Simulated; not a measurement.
Input:

Input:
```yaml
crystal:
  lattice:
    - [3.07746, 0.0, 0.0]
    - [0.0, 3.07746, 0.0]
    - [0.0, 0.0, 3.07746]
  atoms:
    - { symbol: Pt, position: [0.0, 0.0, 0.0] }
    - { symbol: Mo, position: [0.5, 0.5, 0.5] }
kpoints:
  mp_grid: { grid: [11, 11, 11] }
basis: { xc_grid: 2 }
hamiltonian:
  xc: pbe
  pseudopotentials: { kind: paw }
scf:
  occupations: { method: gaussian, width: 0.1 }
relax:
  f_tol: 0.02
  max_steps: 150
  cell: {}
output: { eigenvalues: true }
```

Output (shortened):

```
Pseudopotential: Pt, paw, valence charge 18
Pseudopotential: Mo, paw, valence charge 14
Functional definition: PBE
Crystal: 2 atoms, lattice volume = 29.146 Å³
Basis set: ecut = 420 eV, 587 PW (Γ), exchange–correlation on 48×48×48 points (8 copies of the dense FFT grid, shifted against one another)
Bands: 20, of which v1, the nominal top of the filled ones, is band 16 counted from 1 (15 counted from 0)
Symmetry: 48 space group operations
Space group: Pm-3m (ITA 221), of the structure as read, at distance tolerance 3.1e-5 Å
k-points: 56 of 1331
SCF iter   1: F=—  HF=-17478.334680 eV  |F-HF|=—  |Δ(HF+E_count)|=         —  Δρ=5.06e-3  dr2=3.02e-3  ethr=1.77e-3  ⟨swp⟩=4.9  Hψ=4528  notcnv=0
preconditioner: auto → none
SCF iter   2: F=—  HF=-17478.336529 eV  |F-HF|=—  |Δ(HF+E_count)|=   1.85e-3  Δρ=3.00e-3  dr2=1.30e-3  ethr=9.44e-6  ⟨swp⟩=1.9  Hψ=1907  notcnv=0
SCF iter   3: F=—  HF=-17478.336699 eV  |F-HF|=—  |Δ(HF+E_count)|=   1.71e-4  Δρ=3.08e-4  dr2=7.86e-6  ethr=4.05e-6  ⟨swp⟩=2.1  Hψ=1347  notcnv=0
SCF iter   4: F=—  HF=-17478.336703 eV  |F-HF|=—  |Δ(HF+E_count)|=   3.47e-6  Δρ=6.99e-5  dr2=1.68e-6  ethr=2.46e-8  ⟨swp⟩=2.4  Hψ=1886  notcnv=0
iter 5 did not close the SCF: its close was put off for the readings that it lacked (scf_convergence_deferred on its scf_iter line)
SCF iter   5: F=-17478.336703 eV  HF=-17478.336703 eV  |F-HF|=2.96e-8  |Δ(HF+E_count)|=   1.70e-7  Δρ=1.70e-5  dr2=3.78e-8  ethr=5.25e-9  ⟨swp⟩=2.6  Hψ=1842  notcnv=0
SCF iter   6: F=-17478.336703 eV  HF=-17478.336703 eV  |F-HF|=2.97e-9  |Δ(HF+E_count)|=   1.43e-8  Δρ=4.74e-6  dr2=4.41e-9  ethr=1.18e-10  ⟨swp⟩=2.0  Hψ=4186  notcnv=0
SCF 1 converged in 6 iterations: F = -17478.336703 eV  dr2 = 4.41e-9
relax step   1: F+E_penalty+E_count = -17478.33670279 eV  Δ(F+E_penalty+E_count) = +0.000e0 eV  max|allowed force component| = 0.0 eV/Å  Δτ_max = 0.0000 Å  P = +29.103 GPa  Ω = 29.146 Å³  (6 SCF iters, dr2 threshold 1.00e-7 eV, accepted)
Crystal: 2 atoms, lattice volume = 33.620 Å³
Basis set: ecut = 420 eV, 691 PW (Γ), exchange–correlation on 48×48×48 points (8 copies of the dense FFT grid, shifted against one another)
iter 1 solved again at ethr=9.58e-4 eV; its pass at ethr=3.10e-3 eV (dr2=3.07e-1 eV) is discarded
SCF iter   1: F=—  HF=-17478.560549 eV  |F-HF|=—  |Δ(HF+E_count)|=         —  Δρ=2.27e-2  dr2=3.10e-1  ethr=9.58e-4  ⟨swp⟩=1.0  Hψ=5994  notcnv=0
preconditioner: auto → none
SCF iter   2: F=—  HF=-17478.525027 eV  |F-HF|=—  |Δ(HF+E_count)|=   3.55e-2  Δρ=7.80e-3  dr2=3.08e-2  ethr=9.58e-4  ⟨swp⟩=1.9  Hψ=1228  notcnv=0
SCF iter   3: F=—  HF=-17478.521639 eV  |F-HF|=—  |Δ(HF+E_count)|=   3.39e-3  Δρ=1.13e-3  dr2=3.19e-4  ethr=9.61e-5  ⟨swp⟩=1.6  Hψ=1173  notcnv=0
SCF iter   4: F=—  HF=-17478.521674 eV  |F-HF|=—  |Δ(HF+E_count)|=   3.49e-5  Δρ=2.85e-4  dr2=1.11e-5  ethr=9.97e-7  ⟨swp⟩=2.5  Hψ=1968  notcnv=0
SCF iter   5: F=—  HF=-17478.521666 eV  |F-HF|=—  |Δ(HF+E_count)|=   8.52e-6  Δρ=5.18e-5  dr2=2.50e-7  ethr=3.46e-8  ⟨swp⟩=2.4  Hψ=1911  notcnv=0
SCF iter   6: F=-17478.521666 eV  HF=-17478.521666 eV  |F-HF|=4.24e-8  |Δ(HF+E_count)|=   2.09e-7  Δρ=1.04e-5  dr2=4.99e-8  ethr=6.25e-10  ⟨swp⟩=4.9  Hψ=4281  notcnv=0
SCF 2 converged in 6 iterations: F = -17478.521666 eV  dr2 = 4.99e-8
relax step   2: F+E_penalty+E_count = -17478.52166573 eV  Δ(F+E_penalty+E_count) = -1.850e-1 eV  max|allowed force component| = 0.0 eV/Å  Δτ_max = 0.0000 Å  P = -10.507 GPa  Ω = 33.620 Å³  energy of the carried Pulay correction = -1.880e-3 eV  (6 SCF iters, …
Crystal: 2 atoms, lattice volume = 32.305 Å³
Basis set: ecut = 420 eV, 619 PW (Γ), exchange–correlation on 48×48×48 points (8 copies of the dense FFT grid, shifted against one another)
iter 1 solved again at ethr=7.09e-5 eV; its pass at ethr=3.10e-3 eV (dr2=2.27e-2 eV) is discarded
SCF iter   1: F=—  HF=-17478.577039 eV  |F-HF|=—  |Δ(HF+E_count)|=         —  Δρ=6.00e-3  dr2=1.93e-2  ethr=7.09e-5  ⟨swp⟩=1.0  Hψ=5726  notcnv=0
preconditioner: auto → none
SCF iter   2: F=—  HF=-17478.574883 eV  |F-HF|=—  |Δ(HF+E_count)|=   2.16e-3  Δρ=2.19e-3  dr2=2.26e-3  ethr=6.03e-5  ⟨swp⟩=1.0  Hψ=1120  notcnv=0
SCF iter   3: F=—  HF=-17478.574626 eV  |F-HF|=—  |Δ(HF+E_count)|=   2.57e-4  Δρ=3.59e-4  dr2=4.98e-5  ethr=7.07e-6  ⟨swp⟩=1.4  Hψ=1146  notcnv=0
SCF iter   4: F=—  HF=-17478.574620 eV  |F-HF|=—  |Δ(HF+E_count)|=   6.17e-6  Δρ=6.25e-5  dr2=4.02e-7  ethr=1.56e-7  ⟨swp⟩=2.2  Hψ=1467  notcnv=0
iter 5 did not close the SCF: its close was put off for the readings that it lacked (scf_convergence_deferred on its scf_iter line)
SCF iter   5: F=-17478.574620 eV  HF=-17478.574620 eV  |F-HF|=5.37e-9  |Δ(HF+E_count)|=   1.95e-7  Δρ=1.25e-5  dr2=1.08e-8  ethr=1.26e-9  ⟨swp⟩=2.1  Hψ=1988  notcnv=0
SCF iter   6: F=-17478.574620 eV  HF=-17478.574620 eV  |F-HF|=6.48e-10  |Δ(HF+E_count)|=   7.71e-9  Δρ=1.98e-6  dr2=8.13e-10  ethr=3.37e-11  ⟨swp⟩=1.0  Hψ=3368  notcnv=0
SCF 3 converged in 6 iterations: F = -17478.574620 eV  dr2 = 8.13e-10
relax step   3: F+E_penalty+E_count = -17478.57462004 eV  Δ(F+E_penalty+E_count) = -5.295e-2 eV  max|allowed force component| = 0.0 eV/Å  Δτ_max = 0.0000 Å  P = -1.934 GPa  Ω = 32.305 Å³  energy of the carried Pulay correction = -1.356e-3 eV  (6 SCF iters, …
Crystal: 2 atoms, lattice volume = 32.050 Å³
iter 1 solved again at ethr=2.28e-6 eV; its pass at ethr=3.10e-3 eV (dr2=7.30e-4 eV) is discarded
SCF iter   1: F=—  HF=-17478.576392 eV  |F-HF|=—  |Δ(HF+E_count)|=         —  Δρ=1.21e-3  dr2=7.95e-4  ethr=2.28e-6  ⟨swp⟩=2.7  Hψ=5712  notcnv=0
preconditioner: auto → none
SCF iter   2: F=—  HF=-17478.576307 eV  |F-HF|=—  |Δ(HF+E_count)|=   8.51e-5  Δρ=4.38e-4  dr2=8.99e-5  ethr=2.28e-6  ⟨swp⟩=1.0  Hψ=1120  notcnv=0
SCF iter   3: F=—  HF=-17478.576294 eV  |F-HF|=—  |Δ(HF+E_count)|=   1.30e-5  Δρ=7.74e-5  dr2=2.53e-6  ethr=2.81e-7  ⟨swp⟩=1.4  Hψ=1145  notcnv=0
iter 4 did not close the SCF: its close was put off for the readings that it lacked (scf_convergence_deferred on its scf_iter line)
SCF iter   4: F=-17478.576294 eV  HF=-17478.576294 eV  |F-HF|=5.93e-10  |Δ(HF+E_count)|=   2.23e-7  Δρ=1.52e-5  dr2=2.53e-8  ethr=7.91e-9  ⟨swp⟩=2.1  Hψ=1491  notcnv=0
iter 5 did not close the SCF: its close was put off for the readings that it lacked (scf_convergence_deferred on its scf_iter line)
SCF iter   5: F=-17478.576294 eV  HF=-17478.576294 eV  |F-HF|=1.46e-10  |Δ(HF+E_count)|=   4.02e-9  Δρ=3.04e-6  dr2=8.44e-10  ethr=7.91e-11  ⟨swp⟩=2.0  Hψ=1960  notcnv=0
SCF iter   6: F=-17478.576294 eV  HF=-17478.576294 eV  |F-HF|=2.18e-11  |Δ(HF+E_count)|=  4.44e-10  Δρ=3.16e-7  dr2=2.70e-11  ethr=2.64e-12  ⟨swp⟩=1.0  Hψ=3366  notcnv=0
SCF 4 converged in 6 iterations: F = -17478.576294 eV  dr2 = 2.70e-11
relax step   4: F+E_penalty+E_count = -17478.57629389 eV  Δ(F+E_penalty+E_count) = -1.674e-3 eV  max|allowed force component| = 0.0 eV/Å  Δτ_max = 0.0000 Å  P = -0.030 GPa  Ω = 32.050 Å³  energy of the carried Pulay correction = -1.252e-3 eV  (6 SCF iters, …
Crystal: 2 atoms, lattice volume = 32.050 Å³
iter 1 solved again at ethr=3.25e-8 eV; its pass at ethr=3.10e-3 eV (dr2=1.04e-5 eV) is discarded
SCF iter   1: F=—  HF=-17478.577287 eV  |F-HF|=—  |Δ(HF+E_count)|=         —  Δρ=2.60e-4  dr2=2.36e-6  ethr=3.25e-8  ⟨swp⟩=3.0  Hψ=7506  notcnv=0
preconditioner: auto → none
SCF iter   2: F=—  HF=-17478.577298 eV  |F-HF|=—  |Δ(HF+E_count)|=   1.07e-5  Δρ=1.24e-4  dr2=4.78e-7  ethr=7.38e-9  ⟨swp⟩=2.4  Hψ=1840  notcnv=0
SCF iter   3: F=—  HF=-17478.577302 eV  |F-HF|=—  |Δ(HF+E_count)|=   3.76e-6  Δρ=1.28e-5  dr2=1.48e-8  ethr=1.49e-9  ⟨swp⟩=2.7  Hψ=1937  notcnv=0
SCF iter   4: F=—  HF=-17478.577302 eV  |F-HF|=—  |Δ(HF+E_count)|=   3.94e-8  Δρ=3.35e-6  dr2=6.48e-10  ethr=4.64e-11  ⟨swp⟩=2.9  Hψ=2092  notcnv=0
iter 5 did not close the SCF: its close was put off for the readings that it lacked (scf_convergence_deferred on its scf_iter line)
SCF iter   5: F=-17478.577302 eV  HF=-17478.577302 eV  |F-HF|=1.09e-11  |Δ(HF+E_count)|=   2.63e-9  Δρ=2.24e-7  dr2=3.62e-12  ethr=2.02e-12  ⟨swp⟩=1.0  Hψ=1136  notcnv=0
SCF iter   6: F=-17478.577302 eV  HF=-17478.577302 eV  |F-HF|=0.00e0  |Δ(HF+E_count)|=  1.82e-11  Δρ=1.58e-8  dr2=2.73e-14  ethr=1.00e-12  ⟨swp⟩=3.8  Hψ=4311  notcnv=0
SCF 5 converged in 6 iterations: F = -17478.577302 eV  dr2 = 2.73e-14
relax step   5: F+E_penalty+E_count = -17478.57730174 eV  Δ(F+E_penalty+E_count) = -1.008e-3 eV  max|allowed force component| = 0.0 eV/Å  Δτ_max = 0.0000 Å  P = -0.048 GPa  Ω = 32.050 Å³  stress off target by 4.77e-2 GPa  SCF on the basis re-selected at this …
basis re-selected at this cell: Δ(F+E_penalty+E_count) = -1.008e-3 eV, ΔP = -0.018 GPa vs the last step
the relaxation is at rest under the 48 symmetry operations that the run kept from its start: a minimum is not shown …
SCF converged after 6 iterations
Free energy (F): -17478.577302 eV
Harris-Foulkes:  -17478.577302 eV  (|F-HF|=0.00e0)
Internal energy: -17478.562259 eV  (E = F + TS)
E sigma→0 (E₀):  -17478.569780 eV
Entropy (-TS):   -0.015043 eV (-7.522 meV/atom)
Fermi energy:    21.324572 eV
--- Per-component energies (eV) ---
  E_band       = -222.205926
  E_kinetic    = 1077.455419
  E_local      = -2397.466057  (includes V_loc(G=0)·N_el)
  E_nonlocal   = 341.721735
  E_hartree    = 860.271722
  E_xc         = -445.073635
  E_vxc        = -531.558033  (∫ρ·V_xc dr)
  E_paw        = -12655.210677  (= ΣΔE_a)
  E_vpaw       = -432.902670  (= ΣTr[D̂ρ^β])
  E_aug_tail   = 0.000232  (compensation charges beyond the density's cutoff)
  E_ewald      = -4260.260997
  E_smearing   = -0.015043  (= −TS)
  E_closure    =  0.000000  (closes the sum)
  Σ components = -17478.577302   (vs F -17478.577302, Δ=0.00e0)
  [band-id]    e_kinetic+e_local+e_nonlocal+2·e_hartree+e_vxc+e_vpaw+e_augmentation_tail = -222.205930   (vs E_band -222.205926, Δ=-4.25e-6)
--- Forces (eV/Å), atoms counted from 1 ---
  atom   1  Pt     0.00000000     0.00000000     0.00000000
  atom   2  Mo     0.00000000     0.00000000     0.00000000
  max |Σ_I F_I| component: 0.0 eV/Å
--- Stress (GPa, compression-positive) ---
       -0.047726       0.000000       0.000000
        0.000000      -0.047726       0.000000
        0.000000       0.000000      -0.047726
  P = ⅓ Tr σ = -0.0477 GPa (-0.477 kbar)
--- Band table (eV; the first three rows and the last of 56) ---
  k-point 0: bands = ["-77.3908", "-39.9654", "-31.5899", "-31.5899", "-31.5899", "-13.9063", "-13.9063", "-13.9063", "12.5111", "15.1601", "15.1601", "18.0177", "18.0177", "18.0177", "21.3698", "21.3698", "23.6165", "23.6165", "23.6165", "29.1029"]
  k-point 1: bands = ["-77.3907", "-39.9642", "-31.5936", "-31.5894", "-31.5894", "-13.9267", "-13.9056", "-13.9056", "12.6824", "15.2388", "15.2847", "18.0045", "18.0045", "18.0709", "21.2069", "21.4309", "23.2328", "23.2328", "23.5145", "28.4188"]
  k-point 2: bands = ["-77.3904", "-39.9610", "-31.6034", "-31.5883", "-31.5883", "-13.9809", "-13.9036", "-13.9036", "13.1767", "15.4695", "15.6289", "17.9761", "17.9761", "18.2224", "20.7572", "21.5780", "22.4149", "22.4149", "23.2343", "26.9487"]
  k-point 55: bands = ["-77.3868", "-39.9130", "-31.6320", "-31.6318", "-31.6318", "-14.1007", "-14.1007", "-14.0996", "16.6303", "16.7680", "16.7680", "18.0763", "18.0835", "18.0835", "20.0851", "20.0851", "23.4631", "23.4631", "25.2833", "29.6456"]
--- Relaxed structure (4 steps of the walk, 4 accepted, 1 SCFs on fresh bases) ---
  F+E_penalty+E_count = -17478.57730174 eV   max|allowed force component| = 0.0 eV/Å   (the final SCF, on the basis selected at the relaxed cell)
  cell:  # Å, volume = 32.0503 Å³
    - [3.1764659131560307, 0.0, 0.0]
    - [0.0, 3.1764659131560307, 0.0]
    - [0.0, 0.0, 3.1764659131560307]
  atoms:
    - { symbol: Pt, position: [0.0, 0.0, 0.0] }
    - { symbol: Mo, position: [0.5000000000000001, 0.5000000000000001, 0.5000000000000001] }
```

Cost: about 10 core-seconds (a rough figure) on shared cores.

The start of the workflow was typed in or built on a structure type; neither database checked (COD, Materials Project) lists it. Its standing as an ambient phase is unchecked. The PBE relaxation kept the symmetry of its start; whether a distortion lowers the energy is not shown. No spin polarisation was allowed. Its formation energy is positive at this level, so the cell may be metastable or incomplete. Spin–orbit coupling is left out wherever it is not named.

Potentials: the later of the program's two PAW sets.

The program is a plane-wave DFT code.
